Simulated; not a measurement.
Values for one crystal, relaxed and computed with r²SCAN (plane waves, PAW); other levels are named.

* **Volume per atom**: 15.93 Å³
* **Electronic character**: metallic (no gap)
* **Formation energy from the elements (no fitted shifts)**: -0.41 eV/atom
* **Density of states at the Fermi level**: 0.37 states/eV per atom (mean over ±0.08 eV)

Task: Pick the material that matches.
A) YSn2, Cmcm (Y on 4c, Sn on 4c, Sn on 4c)
B) YRh, CsCl type
C) HfCo, CsCl type
D) La2In, P6_3/mmc (La on 2a, La on 2d, In on 2c)

Result: C, HfCo, CsCl type

Space group Pm-3m (CsCl type). The first step of the workflow began from a Materials Project structure, measured or hypothetical; the Crystallography Open Database files this formula in space group No. 221, but the cells were not matched. Whether it is the stable phase at ambient conditions was not checked. The cell was relaxed with r²SCAN under the symmetry of its start, as lowered by the spin order; whether a distortion lowers the energy is not shown. Spin order of the final state: ferrimagnetic, chosen from 4 collinear starts compared on coarse meshes (ties went to the first, and starts can fall back to one state), not a proven ground state. Other orbital occupations within this spin state were not tried. The references are the lowest solids computed at this level, not always the standard phases. Spin–orbit coupling is left out wherever it is not named.

Potentials: the later of the program's two PAW sets.
